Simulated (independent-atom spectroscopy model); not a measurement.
Calculated: angle-resolved photoelectron peak ratio of a uniform film on a substrate, with effective attenuation lengths from TPP-2M inelastic mean free paths (nominal band gaps) corrected for elastic scattering by the single-scattering albedo, Dirac-Hartree-Slater cross sections, magic-angle geometry in the dipole approximation. Angles are from the surface normal. Film Cu (8.89 g/cm³) on Si (2.33 g/cm³), photon energy 1486.7 eV, peaks Cu 2p3/2 (film) and Si 2s (substrate).

Attenuation lengths: 0.744 nm for the film peak in the film, 1.56 nm for the substrate peak in the film and 2.75 nm in the substrate.

Question: The model is R = R∞·[1 − exp(−d/(L_f cos θ))]/exp(−d/(L_s cos θ)), with L_f and L_s the lengths of the film and substrate peaks in the film, and R∞ = 7.939 the ratio of the two bulk signals. How thick is the film?

```csv
emission angle (°),film/substrate ratio
0,6.35
10,6.46
20,6.78
30,7.38
40,8.40
45,9.16
50,10.2
55,11.5
```

Answer: d = 0.59 nm. At normal emission 1 − exp(−d/L_f) = 0.548 and exp(−d/L_s) = 0.684, which gives R ≈ 6.35.
